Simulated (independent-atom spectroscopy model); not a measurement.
X-ray reflectivity of SnO₂ / Ru / La / Ti / InP

Calculated: specular X-ray reflectivity by Parratt recursion with Névot-Croce roughness and Henke factors; no beam divergence or background; θ is the grazing angle of incidence, not 2θ. Photon energy 8047.8 eV; layers from the top.

```
layer  density (g/cm³)  thickness (nm)  roughness of its top (nm)
 SnO₂             6.41            1.71                       0.57
   Ru            12.25            15.8                       0.57
   La             5.34            2.28                       0.76
   Ti             4.34            9.58                        0.1
  InP             4.81       substrate                       0.39
```

```
θ (°)  log₁₀ R
 0.08    -0.01
 0.11    -0.02
 0.14    -0.02
 0.17    -0.03
  0.2    -0.03
 0.23    -0.04
 0.26    -0.05
 0.29    -0.06
 0.32    -0.07
 0.35    -0.08
 0.38    -0.10
 0.41    -0.13
 0.44    -0.18
 0.47    -0.29
  0.5    -0.56
 0.53    -1.23
 0.56    -1.39
 0.59    -1.16
 0.62    -1.22
 0.65    -1.52
 0.68    -2.12
 0.71    -2.83
 0.74    -2.30
 0.77    -2.05
  0.8    -2.04
 0.83    -2.19
 0.86    -2.51
 0.89    -3.11
 0.92    -4.57
 0.95    -3.41
 0.98    -3.00
 1.01    -2.91
 1.04    -3.00
 1.07    -3.24
  1.1    -3.67
 1.13    -4.40
 1.16    -4.93
 1.19    -4.33
 1.22    -4.08
 1.25    -4.05
 1.28    -4.15
 1.31    -4.33
 1.34    -4.48
 1.37    -4.46
  1.4    -4.42
 1.43    -4.47
 1.46    -4.64
 1.49    -4.98
 1.52    -5.70
 1.55    -6.35
 1.58    -5.17
 1.61    -4.72
 1.64    -4.50
 1.67    -4.43
  1.7    -4.50
 1.73    -4.72
 1.76    -5.10
 1.79    -5.46
 1.82    -5.26
 1.85    -4.96
```

The reflectivity stays below one half from 0.5° on. Away from its ends the grid shows 7 minima deeper than 0.02 in log₁₀ R, and log₁₀ R is -5.0 at 1.85°.
